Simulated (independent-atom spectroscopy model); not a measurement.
BaAlF₅: electron backscattering and penetration

Material: BaAlF₅, density 4.575 g/cm³ (from a DFT-relaxed cell). Monte Carlo simulation with 6000 electron tracks, free-atom Dirac elastic cross sections and the Joy-Luo stopping power; no straggling, secondaries or channelling.

Input settings:

```yaml
task: "sem"
elements: ["Ba", "Al", "F"]
counts: [1, 1, 5]
density: 4.575   # g/cm^3
beam_energy: [2, 7, 25]   # keV
tilt: 45   # deg
```

Beam tilt 45° from the normal.

```csv
beam (keV),backscatter coefficient,mean exit energy / beam energy,depth holding 99 % of tracks (nm),median deposition depth (nm),radius holding 90 % of exits (nm)
2,0.34,0.68,50,14,31
7,0.38,0.71,340,96,210
25,0.40,0.73,2800,800,1800
```

Run: 1.0 s of CPU time on 1 thread of Intel(R) Xeon(R) Processor @ 2.60GHz (shared host), peak memory 0.87 GiB.
